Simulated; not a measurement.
The relaxed structure here is a generated cell of Ni: the first start was made by placing the elements on the sites of a structure type, and the end was not matched to a known phase here, so it may be hypothetical. Known forms of Ni include space group No. 225.

The end point of a relaxation of Ni. Space group P6₃/mmc (No. 194), AFLOW prototype A_hP4_194_ac (A3', as in La). Computed with PBEsol (plane waves to 420 eV, PAW, scalar-relativistic).

Space group P6₃/mmc (No. 194); a = b = 2.4472 Å, c = 8.0193 Å, α = β = 90.00°, γ = 120.00°

| atom | site | symmetry | x | y | z |
|---|---|---|---|---|---|
| Ni | 2a | -3m. | 0.0000 | 0.0000 | 0.0000 |
| Ni | 2c | -6m2 | 0.3333 | 0.6667 | 0.2500 |

- Volume per atom: 10.40 Å³
- Band gap: zero (metallic)
- Density of states at the Fermi level: about 1.8 states/eV/atom (0.05 eV Fermi–Dirac broadening, 22×22×6 k-mesh)
- Magnetic moment: net 0.63 μB/atom, ferromagnetic
- Shortest distances: Ni–Ni 2.45 Å
- k-mesh: 22×22×6

Spin state reached: ferromagnetic (net 0.63 μB/atom), from parallel starting moments; other spin orders were not run from this start.

The run could not lose the symmetry of its start; a randomly shaken copy of 8 atoms returns to this structure.

All atoms sit on sites fixed by symmetry, so only the cell could relax.
